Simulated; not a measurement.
hypothetical SnS2 (rutile)

```yaml
crystal:
  lattice:
    - [6.20054, 0.00000, 0.00000]
    - [0.00000, 6.20054, 0.00000]
    - [0.00000, 0.00000, 3.80652]
  atoms:
    - { symbol: Sn, position: [0.00000, 0.00000, 0.00000] }
    - { symbol: Sn, position: [0.50000, 0.50000, 0.50000] }
    - { symbol: S, position: [0.30824, 0.30824, 0.00000] }
    - { symbol: S, position: [0.80824, 0.19176, 0.50000] }
    - { symbol: S, position: [0.19176, 0.80824, 0.50000] }
    - { symbol: S, position: [0.69176, 0.69176, 0.00000] }
```

Grid over V/V₀ and (c/a)/(c/a)₀, subscript 0 meaning the relaxed cell; the conventional c axis lies along z; no internal relaxation.

Level of theory: PBE (plane waves to 420 eV, PAW, scalar-relativistic). k mesh 6×6×9 (Γ-centred), Fermi-Dirac smearing 0.05 eV. The energy includes the smearing's −TS. As the atoms are clamped, bonds stretch with the cell, which overstates energies and stresses. With partly filled bands, the response to shear is sensitive to the k mesh, so small differences along c/a are uncertain. At this level the bands of SnS2 touch or barely overlap. SnS2 was placed on the rutile prototype; in this space group it isn't among the measured cells at hand, so it is a hypothetical phase, unless it forms under other conditions; the measured ambient cells at hand have space group No. 164. SnS2 was relaxed with its symmetry unable to fall. The PAW data are the program's earlier set. ΔE is measured from the relaxed starting cell.

**Question.** What ΔE (kJ/mol of atoms) does the calculation give at all points of the grid V/V₀ = 0.960, 0.980, 1.000, 1.020, 1.040 by (c/a)/(c/a)₀ = 0.880, 0.940, 1.000, 1.060, 1.120?

**Answer.** ΔE (kJ/mol of atoms), with V/V₀ across and (c/a)/(c/a)₀ down:

| (c/a)/(c/a)₀ \ V/V₀ | 0.960 | 0.980 | 1.000 | 1.020 | 1.040 |
|---|---|---|---|---|---|
| 0.880 | 7.7 | 6.2 | 5.1 | 4.5 | 4.4 |
| 0.940 | 2.6 | 1.6 | 1.0 | 0.9 | 1.1 |
| 1.000 | 0.8 | 0.2 | 0.0 | 0.2 | 0.7 |
| 1.060 | 1.0 | 0.7 | 0.7 | 1.1 | 1.9 |
| 1.120 | 2.4 | 2.2 | 2.5 | 3.0 | 3.9 |

(A scan under strain: stresses follow from slopes of the energy per volume, elastic moduli from its curvatures.)
